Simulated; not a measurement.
Formation energies at 0 K from plane-wave PAW r²SCAN, against the elements in the same set-up, with no fitted corrections:

```csv
phase,ΔH_f (eV/atom)
"BaHg, CsCl type",-0.589
"BaHg2, Imma (Ba on 4e, Hg on 8h)",-0.579
```

Is Ba2Hg, MoSi2 or CaC2 type stable against these phases and the elements? Estimate its formation energy too.

Its ΔH_f is -0.432 eV/atom. The lowest competing mixture is 0.67 BaHg + 0.33 Ba (fractions of atoms) at -0.393 eV/atom, so it lies 39 meV/atom below it and is stable within this set. The full set behind this holds at least three quarters of the ordered compounds of these elements in the selection from the Crystallography Open Database that was checked; others could change the result.

Standing as an ambient phase not checked: Ba2Hg, MoSi2 or CaC2 type; BaHg, CsCl type; BaHg2, Imma (Ba on 4e, Hg on 8h). All cells were relaxed under the symmetry of their starts (and spin orders); stability against distortions was not tested throughout. Spin–orbit coupling is left out wherever it is not named.

Potentials: the later of the program's two PAW sets.

Formation energies count from the lowest solids of the elements computed at the same level, not from gases.
